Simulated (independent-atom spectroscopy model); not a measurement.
Simulated: specular X-ray reflectivity by Parratt recursion with Névot-Croce roughness and Henke factors; no beam divergence or background; θ is the grazing angle of incidence, not 2θ. Photon energy 8047.8 eV (λ = 1.5406 Å).

Question: A film of AlN lies on Si (density 2.33 g/cm³, roughness 0.3 nm). What thickness, density and surface roughness give this curve?

(θ (°), log₁₀ R): (0.100, -0.01), (0.150, -0.01), (0.200, -0.02), (0.250, -0.46), (0.300, -0.98), (0.350, -1.53), (0.400, -2.06), (0.450, -2.35), (0.500, -2.41), (0.550, -2.49), (0.600, -2.65), (0.650, -2.91), (0.700, -3.23), (0.750, -3.48), (0.800, -3.53), (0.850, -3.50), (0.900, -3.54), (0.950, -3.68), (1.000, -3.91), (1.050, -4.22), (1.100, -4.43), (1.150, -4.40), (1.200, -4.33), (1.250, -4.34), (1.300, -4.47), (1.350, -4.71), (1.400, -5.06), (1.450, -5.30), (1.500, -5.21), (1.550, -5.07), (1.600, -5.06), (1.650, -5.18), (1.700, -5.44), (1.750, -5.88), (1.800, -6.24), (1.850, -6.01), (1.900, -5.78), (1.950, -5.73), (2.000, -5.84), (2.050, -6.12), (2.100, -6.67), (2.150, -7.45), (2.200, -6.82), (2.250, -6.47), (2.300, -6.38), (2.350, -6.47), (2.400, -6.75), (2.450, -7.34)

Answer: The curve was made with thickness 12.4 nm, density 2.87 g/cm³ and roughness 0.62 nm. In a fit the fringe spacing fixes the thickness, the fringe contrast, and the critical angle where the film's is the higher one, the density, and the decay at high angle the roughness. Three successive clear minima on this grid, from 1.45° to 2.15°, give λ/(2Δsin θ) ≈ 13 nm without a refraction correction.
